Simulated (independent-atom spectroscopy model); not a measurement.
# Neutron scattering length density of Sc

Material: Sc, density 2.99 g/cm³ (nominal value). Calculated from tabulated bound coherent scattering lengths (real part) and cross sections, with absorption scaled as 1/v; nuclear scattering only.

Wavelength 1.798 Å.

* Scattering length density: 4.85 × 10⁻⁶ Å⁻²
* Critical q: 0.0156 Å⁻¹
* Absorption coefficient: 1.10 cm⁻¹
* Incoherent coefficient: 0.180 cm⁻¹
* N × coherent cross section (no crystal structure): 0.761 cm⁻¹
* 1/e length, absorption and incoherent: 7.80 mm
* X-ray scattering length density at Cu Kα (rₑNΣf₁, Henke): 24.1 × 10⁻⁶ Å⁻²
